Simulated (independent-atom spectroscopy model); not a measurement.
Angle-resolved photoemission from 3.3 nm Pt on Si

Model calculation of the angle-resolved photoelectron peak ratio of a uniform film on a substrate, with effective attenuation lengths from TPP-2M inelastic mean free paths (nominal band gaps) corrected for elastic scattering by the single-scattering albedo, Dirac-Hartree-Slater cross sections, magic-angle geometry in the dipole approximation. Angles are from the surface normal. Film Pt (21.25 g/cm³) on Si (2.33 g/cm³), photon energy 1253.6 eV, peaks Pt 4d5/2 (film) and Si 2s (substrate).

Attenuation lengths: 0.848 nm for the film peak in the film, 0.956 nm for the substrate peak in the film and 2.33 nm in the substrate.

The ratio is R = R∞·[1 − exp(−d/(L_f cos θ))]/exp(−d/(L_s cos θ)), with L_f and L_s the first two lengths and R∞ = 5.147 the ratio of the bulk signals, which holds the third.

| emission angle (°) | film/substrate ratio |
| --- | --- |
| 0 | 159 |
| 10 | 168 |
| 20 | 200 |
| 30 | 274 |
